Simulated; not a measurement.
Alloying Ti with Hf

Theory: DFT r2SCAN, scalar-relativistic, plane waves, PAW. (500 eV cutoff, 14×10×8 k-mesh, Gaussian smearing of 0.10 eV, no spin polarisation)

Reference structure (relaxed):

```xyz
4
Lattice="-2.9358 0.0000 0.0000 0.0000 0.0000 -4.6362 0.0000 -5.0849 0.0000" Properties=species:S:1:pos:R:3 pbc="T T T"
Ti   -1.4679   -0.8475   -3.4771
Ti    0.0000   -3.3900   -3.4771
Ti    0.0000   -1.6950   -1.1590
Ti   -1.4679   -4.2375   -1.1590
```

Hf takes some of the 4 Ti sites (atoms counted from 1 in the order above); cell and atoms are relaxed within the symmetry of each ordered start. The mixing energy is per mixed site over the two end members in this structure and cell, which needn't be the stable phases, so a gain doesn't show that the mixture is stable. These are small ordered cells, not random alloys.

Spin–orbit coupling is left out, which can shift energies with elements as heavy as these.

| x(Hf) | sites with Hf | ΔH_mix (meV/site) | V (Å³/atom) | excess V (%) | space group |
| --- | --- | --- | --- | --- | --- |
| 0.000 | none | 0.0 | 17.30 | 0.00 | P6_3/mmc (194) |
| 0.500 | 2 4 | 54.5 | 19.92 | 0.46 | Pmmn (59) |
| 1.000 | all | 0.0 | 22.36 | 0.00 | P6_3/mmc (194) |

Cost: 3 runs of about 28 core-minutes in all, on Intel Xeon Processor @ 2.50GHz (Skylake/Cascade Lake) (shared hosts).